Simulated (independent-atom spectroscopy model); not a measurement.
Li₉Ge₄: photoelectron survey

Material: Li₉Ge₄, density 2.941 g/cm³ (from a DFT-relaxed cell). Simulated without chemical shifts from Dirac-Slater cross sections, dipole angular factors and TPP-2M paths; analyser transmission is flat. The TPP-2M gap parameter is set to 0, which shortens the paths if the solid is an insulator. Listed are full shells bound by more than 14 eV, with kinetic energy above 150 eV and area above 1 % of the strongest (a doublet is listed only if both partners pass the cuts on binding and kinetic energy, and then whole if its stronger partner passes 1 %); Auger lines and the 2s levels of N, O and F are left out, and shallow levels are bands in real solids.

Input settings:

```yaml
task: "xps"
elements: ["Li", "Ge"]
counts: [9, 4]
density: 2.941   # g/cm^3
photon_energy: 1486.7   # eV
source_analyser_angle: 90   # deg
valence_electrons: 25
tpp_gap_parameter: 0.0   # eV
```

Conditions: photon energy 1486.7 eV, 90° between source and analyser.

```
binding energy (eV)  assignment  relative intensity
               29.2    Ge 3d5/2                11.6
               29.8    Ge 3d3/2                 8.0
               54.7       Li 1s                 2.1
              120.8    Ge 3p3/2                35.0
              124.9    Ge 3p1/2                18.1
              180.1       Ge 3s                18.8
             1217.0    Ge 2p3/2               100.0
             1248.1    Ge 2p1/2                47.2
```

Problem. How do the shares of the listed intensity compare with the atomic fractions?

Solution. Ge: 99.1 % of the intensity, 30.8 % of the atoms; Li: 0.9 % of the intensity, 69.2 % of the atoms. Subshell cross sections and mean free paths differ from peak to peak.
